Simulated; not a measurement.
BaClF:
```
BaClF
1.0
    4.40473     0.00000     0.00000
    0.00000     4.40473     0.00000
    0.00000     0.00000     7.24070
Ba Cl F
2 2 2
Direct
  0.00000   0.50000   0.79609
  0.50000   0.00000   0.20391
  0.50000   0.00000   0.64950
  0.00000   0.50000   0.35050
  0.00000   0.00000   0.00000
  0.50000   0.50000   0.00000
```

Relaxed with r²SCAN. Special points in fractions of this cell's reciprocal vectors: Γ (0.000, 0.000, 0.000); X (0.000, 0.500, 0.000); M (0.500, 0.500, 0.000); Z (0.000, 0.000, 0.500); R (0.000, 0.500, 0.500); A (0.500, 0.500, 0.500).

Problem. List the band energies nearest the valence-band maximum at these points for DFT-r²SCAN with spin–orbit coupling with PAW potentials.

Solution. In eV from the valence-band maximum; about four levels below and three above (degenerate sets whole), none deeper than 8.9 eV; points with the same levels are listed once.

```
k                    below                above
-  -----------------------  -------------------
Γ    -0.05 -0.05 0.00 0.00  5.91 5.91 6.91 6.91
X  -0.39 -0.39 -0.39 -0.39  7.30 7.30 7.30 7.30
M  -0.30 -0.30 -0.30 -0.30  7.81 7.81 7.81 7.81
Z  -0.23 -0.23 -0.14 -0.14  6.61 6.61 6.63 6.63
R  -0.34 -0.34 -0.34 -0.34  7.47 7.47 7.47 7.47
A  -0.29 -0.29 -0.29 -0.29  8.35 8.35 8.35 8.35
```

Space group P4/nmm. The first step of the workflow began from a Materials Project structure, measured or hypothetical; the Crystallography Open Database files this formula in space group No. 129, but the cells were not matched. Its standing as an ambient phase is unchecked. Symmetry was held in the r²SCAN relaxation; whether a distortion lowers the energy is not shown.

Potentials: the later of the program's two PAW sets.
